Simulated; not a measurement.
Each is relaxed and computed with PBEsol in a plane-wave PAW code. Which is the only metal?
(A) AlBN2, chalcopyrite
(B) Ti3AlC, anti-perovskite
(C) AlZnInO4, R3m (Pearson symbol hR7)
(D) SrTiO3, cubic perovskite

B, Ti3AlC, anti-perovskite. Ti3AlC: metal; SrTiO3: gap 1.86 eV (indirect); AlZnInO4: gap 1.80 eV; AlBN2: gap 2.69 eV (direct). Constructed cells (a structure type filled with these elements, in neither database checked): AlZnInO4, R3m (Pearson symbol hR7). Typed or built starts, not in the databases checked: AlBN2, chalcopyrite. Standing as an ambient phase not checked: Ti3AlC, anti-perovskite. Unstable at this level: SrTiO3, cubic perovskite. All cells were relaxed under the symmetry of their starts (and spin orders); stability against distortions was not tested throughout. Rows with no word on spin ran without spin polarisation. Spin–orbit coupling is left out wherever it is not named.

Potentials: the earlier of the program's two PAW sets. The files were generated under PBE; for other functionals the program regenerates the frozen cores, and for LDA and PBEsol the local potential too.
